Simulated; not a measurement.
Sc3InN:
Space group Pm-3m (No. 221); a = b = c = 4.470 Å, α = β = γ = 90.00°

| atom | site | symmetry | x | y | z |
|---|---|---|---|---|---|
| Sc | 3c | 4/mm.m | 0.0000 | 0.5000 | 0.5000 |
| In | 1a | m-3m | 0.0000 | 0.0000 | 0.0000 |
| N | 1b | m-3m | 0.5000 | 0.5000 | 0.5000 |

Relaxed with the unnamed program at the PBE level (PAW). Indices refer to the conventional cell of Pm-3m, a = 4.470 Å, b = 4.470 Å, c = 4.470 Å, α = 90.00°, β = 90.00°, γ = 90.00°.

Task: Simulate the powder diffraction pattern (Fe Kα, λ = 1.93735 Å; lines above 1 %) up to 2θ = 90°.

Result: Simulated powder pattern, Fe Kα, λ = 1.93735 Å (kinematic, ideal powder, no thermal factors, no anomalous dispersion; the 30 strongest lines at most, above 1 %, up to 2θ = 90°):

```
2θ (°)  d (Å)  I/Imax (%)          hkl
------  -----  ----------  -----------
25.03   4.470          17        (100)
35.70   3.160          35        (110)
44.10   2.581         100        (111)
51.37   2.235          59        (200)
57.97   1.999         9.0        (210)
64.13   1.825          13        (211)
75.61   1.580          37        (220)
81.11   1.490         4.9  (221)+(300)
86.53   1.413         6.0        (310)
```

The first step of the workflow began from a Materials Project structure, measured or hypothetical; the Crystallography Open Database files this formula in space group No. 221, but the cells were not matched. Whether it is the stable phase at ambient conditions was not checked. Symmetry was held in the PBE relaxation; whether a distortion lowers the energy is not shown. No spin polarisation was allowed.

Potentials: the later of the program's two PAW sets.
